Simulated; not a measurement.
The relaxed structure here is a generated cell of ZnSnN2: the first start was made by placing the elements on the sites of a structure type, and the end was not matched to a known phase here, so it may be hypothetical.

One stationary structure of ZnSnN₂. Space group P4/mmm (No. 123), AFLOW prototype ABC2_tP4_123_d_a_f (as in CaCuO2). Level of theory: r2SCAN (plane waves to 500 eV, PAW, scalar-relativistic).

```xyz
4
Lattice="4.0942 0.0000 0.0000 0.0000 4.0942 0.0000 0.0000 0.0000 3.1274" Properties=species:S:1:pos:R:3 pbc="T T T"
Zn     2.0471     2.0471     1.5637
Sn     0.0000     0.0000     0.0000
N      0.0000     2.0471     0.0000
N      2.0471     0.0000     0.0000
```

```json
{
 "volume_per_atom": "13.11 Å³",
 "band_gap": "zero (metallic)",
 "Density of states at the Fermi level": "about 0.43 states/eV/atom (0.05 eV Fermi–Dirac broadening, 11×11×15 k-mesh)",
 "shortest_distances": "N–Sn 2.05 Å; N–Zn 2.58 Å; N–N 2.90 Å; Zn–Zn 3.13 Å",
 "k-mesh": "11×11×15"
}
```

No spin polarisation in the result.

The run could not lose the symmetry of its start, so the end can be a saddle point.

All atoms sit on sites fixed by symmetry, so only the cell could relax.
